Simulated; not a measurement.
Input file for the program:

Input:
```yaml
crystal:
  lattice:
    - [4.4559999137, 0.0, 0.0]
    - [-2.2279999569, 3.8590091245, 0.0]
    - [0.0, 0.0, 5.921]
  atoms:
    - { symbol: Te, position: [0.2636, 0.0, 0.3333333333] }
    - { symbol: Te, position: [0.0, 0.2636, 0.6666666667] }
    - { symbol: Te, position: [0.7364, 0.7364, 0.0] }
kpoints:
  mp_grid: { grid: [6, 6, 4] }
hamiltonian:
  xc: r2scan
  dispersion: d4
  pseudopotentials: { kind: paw }
scf:
  occupations: { method: gaussian, width: 0.05 }
relax:
  f_tol: 0.02
  max_steps: 150
  cell: {}
output: { eigenvalues: true }
```

Output (shortened):

```
Pseudopotential: Te, paw, valence charge 16
Functional definition: r2SCAN
Crystal: 3 atoms, lattice volume = 101.816 Å³
Basis set: ecut = 500 eV, 2595 PW (Γ), exchange–correlation on 144×144×180 points (64 copies of the dense FFT grid, shifted against one another)
Bands: 29, of which v1, the nominal top of the filled ones, is band 24 counted from 1 (23 counted from 0)
Symmetry: 6 space group operations
Space group: P3121 (ITA 152), of the structure as read, at distance tolerance 4.7e-5 Å
k-points: 24 of 144 (time reversal used)
SCF 1 converged in 6 iterations: F = -20984.922665 eV  dr2 = 3.15e-8
relax step   1: F+E_penalty+E_count = -20984.92266457 eV  Δ(F+E_penalty+E_count) = +0.000e0 eV  max|allowed force component| = 5.708e-2 eV/Å  Δτ_max = 0.0000 Å  P = +0.842 GPa  Ω = 101.816 Å³  (6 SCF iters, dr2 threshold 1.00e-7 eV, accepted)
Crystal: 3 atoms, lattice volume = 104.991 Å³
Basis set: ecut = 500 eV, 2667 PW (Γ), exchange–correlation on 144×144×180 points (64 copies of the dense FFT grid, shifted against one another)
SCF 2 converged in 5 iterations: F = -20984.924920 eV  dr2 = 2.16e-7
relax step   2: F+E_penalty+E_count = -20984.92492007 eV  Δ(F+E_penalty+E_count) = -2.256e-3 eV  max|allowed force component| = 1.000e-1 eV/Å  Δτ_max = 0.0026 Å  P = -0.575 GPa  Ω = 104.991 Å³  energy of the carried Pulay correction = -3.456e-4 eV  (5 SCF …
Crystal: 3 atoms, lattice volume = 104.043 Å³
Basis set: ecut = 500 eV, 2655 PW (Γ), exchange–correlation on 144×144×180 points (64 copies of the dense FFT grid, shifted against one another)
SCF 3 converged in 4 iterations: F = -20984.927794 eV  dr2 = 2.65e-7
relax step   3: F+E_penalty+E_count = -20984.92779374 eV  Δ(F+E_penalty+E_count) = -2.874e-3 eV  max|allowed force component| = 3.314e-2 eV/Å  Δτ_max = 0.0021 Å  P = -0.036 GPa  Ω = 104.043 Å³  energy of the carried Pulay correction = -2.435e-4 eV  (4 SCF …
Crystal: 3 atoms, lattice volume = 104.331 Å³
Basis set: ecut = 500 eV, 2691 PW (Γ), exchange–correlation on 144×144×180 points (64 copies of the dense FFT grid, shifted against one another)
SCF 4 converged in 5 iterations: F = -20984.928079 eV  dr2 = 5.61e-9
relax step   4: F+E_penalty+E_count = -20984.92807898 eV  Δ(F+E_penalty+E_count) = -2.852e-4 eV  max|allowed force component| = 2.827e-2 eV/Å  Δτ_max = 0.0019 Å  P = +0.028 GPa  Ω = 104.331 Å³  energy of the carried Pulay correction = -2.746e-4 eV  (5 SCF …
Crystal: 3 atoms, lattice volume = 104.977 Å³
SCF 5 converged in 6 iterations: F = -20984.928407 eV  dr2 = 3.22e-9
relax step   5: F+E_penalty+E_count = -20984.92840734 eV  Δ(F+E_penalty+E_count) = -3.284e-4 eV  max|allowed force component| = 8.987e-3 eV/Å  Δτ_max = 0.0106 Å  P = +0.006 GPa  Ω = 104.977 Å³  energy of the carried Pulay correction = -3.441e-4 eV  (6 SCF …
Crystal: 3 atoms, lattice volume = 104.977 Å³
SCF 6 converged in 5 iterations: F = -20984.928801 eV  dr2 = 5.64e-12
relax step   6: F+E_penalty+E_count = -20984.92880077 eV  Δ(F+E_penalty+E_count) = -3.934e-4 eV  max|allowed force component| = 8.885e-3 eV/Å  Δτ_max = 0.0000 Å  P = +0.010 GPa  Ω = 104.977 Å³  stress off target by 2.10e-2 GPa  SCF on the basis re-selected at …
SCF converged after 5 iterations
Stability not checked: this state was not tested for a lower state beside it, because too few of the mixer's solves of this state at the end of the SCF gave a …
Free energy (F): -20984.928801 eV
Harris-Foulkes:  -20984.928801 eV  (|F-HF|=1.82e-11)
Internal energy: -20984.928801 eV  (E = F + TS)
E sigma→0 (E₀):  -20984.928801 eV
Fermi energy:    8.332418 eV
--- Per-component energies (eV) ---
  E_band       = -856.011880
  E_kinetic    = 538.950153
  E_local      = -3939.303036  (includes V_loc(G=0)·N_el)
  E_nonlocal   = -931.573097
  E_hartree    = 2480.867200
  E_xc         = -344.342109
  E_vxc        = -333.483249  (∫ρ·V_xc dr)
  E_paw        = -14058.468750  (= ΣΔE_a)
  E_vpaw       = -1172.811922  (= ΣTr[D̂ρ^β])
  E_aug_tail   = -0.000109  (compensation charges beyond the density's cutoff)
  E_vtau       = 20.475098  (kinetic-family band-sum trace: ∫τ·v_τ [+ j·A + Jᵃ·Aᵃ] dr)
  E_ewald      = -4731.443162
  E_disp       = -0.470457  (pairwise vdW)
  E_core_change = 0.854566  (= ΣΔE_core)
  E_smearing   =  0.000000  (= −TS)
  E_closure    = 0.000000  (closes the sum)
  Σ components = -20984.928801   (vs F -20984.928801, Δ=0.00e0)
--- Forces (eV/Å), atoms counted from 1 ---
  atom   1  Te     0.00888466     0.00000000     0.00000000
  atom   2  Te    -0.00444233     0.00769434     0.00000000
  atom   3  Te    -0.00444233    -0.00769434     0.00000000
  max |Σ_I F_I| component: 9.25e-18 eV/Å
--- Stress (GPa, compression-positive) ---
        0.021047       0.000000       0.000000
        0.000000       0.021047       0.000000
        0.000000       0.000000      -0.013206
  P = ⅓ Tr σ = 0.0096 GPa (0.096 kbar)
--- Band table (eV; the first three rows and the last of 24) ---
  k-point 0: bands = ["-30.1322", "-30.1322", "-30.0721", "-30.0662", "-30.0662", "-29.9894", "-29.9080", "-29.9029", "-29.9029", "-29.8649", "-29.8643", "-29.8643", "-29.8420", "-29.8099", "-29.8099", "-5.9058", "-2.4280", "-2.4280", "4.9120", "5.2017", …
  k-point 1: bands = ["-30.1513", "-30.1062", "-30.0748", "-30.0743", "-30.0525", "-30.0026", "-29.9081", "-29.9069", "-29.8980", "-29.8664", "-29.8645", "-29.8633", "-29.8351", "-29.8135", "-29.8097", "-5.6682", "-3.8525", "-0.9613", "4.4855", "5.0483", …
  k-point 2: bands = ["-30.1582", "-30.0849", "-30.0849", "-30.0772", "-30.0300", "-30.0300", "-29.9083", "-29.9083", "-29.8956", "-29.8676", "-29.8636", "-29.8636", "-29.8226", "-29.8226", "-29.8100", "-4.9685", "-4.9685", "-0.1991", "3.9761", "5.3422", …
  k-point 23: bands = ["-30.1571", "-30.0827", "-30.0827", "-30.0745", "-30.0291", "-30.0291", "-29.9094", "-29.9094", "-29.8939", "-29.8716", "-29.8616", "-29.8616", "-29.8334", "-29.8334", "-29.7955", "-4.1199", "-4.1199", "-2.0278", "2.8493", "3.1267", …
--- Relaxed structure (5 steps of the walk, 5 accepted, 1 SCFs on fresh bases) ---
  F+E_penalty+E_count = -20984.92880077 eV   max|allowed force component| = 8.885e-3 eV/Å   (the final SCF, on the basis selected at the relaxed cell)
  cell:  # Å, volume = 104.9770 Å³
    - [4.523152991613072, 2.9302497335264e-11, 1.2968800819198679e-18]
    - [-2.261576495831913, 3.917165395925851, -2.5937601638397408e-18]
    - [1.7232556359685745e-18, -2.9847663158823525e-18, 5.924899230929694]
  atoms:
    - { symbol: Te, position: [0.25976093100584785, -3.28324564445064e-19, 0.33333333333333326] }
    - { symbol: Te, position: [2.7755575615628914e-17, 0.2597609310058478, 0.6666666666666665] }
    - { symbol: Te, position: [0.7402390689941521, 0.740239068994152, 0.0] }
```

Cost: about 60 core-seconds (a rough figure) on shared cores.

Space group P3_121 (trigonal Se type). The cell was relaxed with r²SCAN+D4 under the symmetry of its start. Spin–orbit coupling is left out wherever it is not named.

Potentials: the later of the program's two PAW sets.

The program is a plane-wave DFT code.
